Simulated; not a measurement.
TiS$_{2}$:
```xyz
3
Lattice="3.4153 0.0000 0.0000 -1.7077 2.9577 0.0000 0.0000 0.0000 5.7903" Properties=species:S:1:pos:R:3 pbc="T T T"
Ti     0.0000     0.0000     0.0000
S      0.0000     1.9718     1.4020
S      1.7077     0.9859     4.3883
```

Relaxed with r²SCAN+D4. Independent-particle spectrum: no excitons, no local fields, no scissors shift; 0.1 eV broadening; ε₁ of the summed bands alone.

Problem. Tabulate the dielectric function from DFT-r²SCAN+D4 with PAW potentials.

Solution. 

```csv
E (eV),ε₁ xx,ε₂ xx,ε₁ zz,ε₂ zz
0.0,20.39,0.00,10.79,0.00
0.5,24.89,0.33,11.35,0.00
1.0,18.29,11.57,15.02,2.26
1.5,19.20,12.33,12.81,9.22
2.0,6.68,25.21,5.18,7.00
2.5,-1.83,7.83,5.12,4.01
3.0,5.08,4.41,6.62,2.33
3.5,7.67,7.72,9.42,3.22
4.0,4.46,12.41,11.08,8.53
4.5,1.23,11.26,5.96,12.58
5.0,-1.51,10.64,3.13,9.86
5.5,-3.52,6.52,-0.43,8.22
6.0,-1.89,4.25,0.12,4.96
6.5,-2.64,4.04,-0.61,5.08
7.0,-1.88,2.45,0.33,3.99
7.5,-0.35,0.92,0.28,2.08
8.0,0.85,1.66,1.10,2.85
8.5,1.40,1.39,2.07,2.27
9.0,2.45,1.75,2.80,2.72
9.5,2.92,3.49,3.56,5.07
10.0,2.30,4.05,1.12,4.49
10.5,1.27,5.00,-0.01,5.64
11.0,-0.05,4.36,-0.27,3.46
11.5,0.33,4.23,1.35,4.42
12.0,-0.52,3.88,-1.01,4.76
```

Problem. From ε at 2.1 eV (xx: 1.18 + 25.02i), find n, k, the normal reflectivity and the absorption coefficient.

Solution. n = 3.62, k = 3.455, R = 56 %, α = 2kE/ħc = 740000 cm⁻¹.

With all bands, ε∞ without local fields is 20.4 (xx = yy), 10.8 (zz). DFPT, with local fields, gives 19.9 (xx = yy), 7.40 (zz).

Space group P-3m1 (CdI2 type). Symmetry was held in the r²SCAN+D4 relaxation; phonons on a q-mesh show no instability. No spin polarisation was allowed.

Potentials: the earlier of the program's two PAW sets.
